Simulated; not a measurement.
NaCl:
```
NaCl
1.0
    3.44708     0.00000     0.00000
    0.00000     3.44708     0.00000
    0.00000     0.00000     3.44708
Na Cl
1 1
Direct
  0.00000   0.00000   0.00000
  0.50000   0.50000   0.50000
```

This is the PBEsol-relaxed structure.

### Question
All from DFT-PBEsol with PAW potentials, unless another level is named. Give the smallest direct gap on the standard path.

### Answer
4.54 eV.

### Question
Predict the formation energy from the elements (no fitted shifts).

### Answer
-1.67 eV/atom.

### Question
Give the electron effective mass.

### Answer
0.36 mₑ (isotropic).

### Question
Give the hole effective mass.

### Answer
0.49, 4.2, 4.2 mₑ (principal values).

### Question
Predict the band gap.

### Answer
4.00 eV (indirect).

Space group Pm-3m (CsCl type). This is a known high-pressure phase of the composition, computed here at zero pressure and temperature. Symmetry was held in the PBEsol relaxation. At this level the phase is dynamically unstable (imaginary phonons). The references are the lowest solids computed at this level, not always the standard phases (solids in place of the gases).

Potentials: the earlier of the program's two PAW sets. The files were generated under PBE; for other functionals the program regenerates the frozen cores, and for LDA and PBEsol the local potential too.
